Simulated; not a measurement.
VC (rock salt, Fm-3m) under volume change, the unnamed program at the LDA level (PAW), scaled uniformly.

```
V (Å³/atom)  E − E(relaxed) (meV/atom)  P (GPa)
-----------  -------------------------  -------
7.769                             87.7    39.63
8.025                                ?        ?
8.281                              8.7    11.22
8.537                              0.0    -0.01
8.793                                ?        ?
9.049                             30.1   -17.90
9.305                             64.5   -24.98
```

Q: What belongs in the gaps?

A: 
- 8.793, E − E(relaxed) (meV/atom): 7.9
- 8.793, P (GPa): -9.64
- 8.025, E − E(relaxed) (meV/atom): 36.9
- 8.025, P (GPa): 24.33

Q: What does a third-order Birch–Murnaghan fit give for V₀, B₀ and B′?

A: V₀ = 8.54 Å³/atom, B₀ = 346 GPa, B′ = 4.1.

The cell was relaxed with LDA under the symmetry of its start; of distortions, only those at the zone centre were tested. The run is not spin-polarised.

Potentials: the later of the program's two PAW sets.
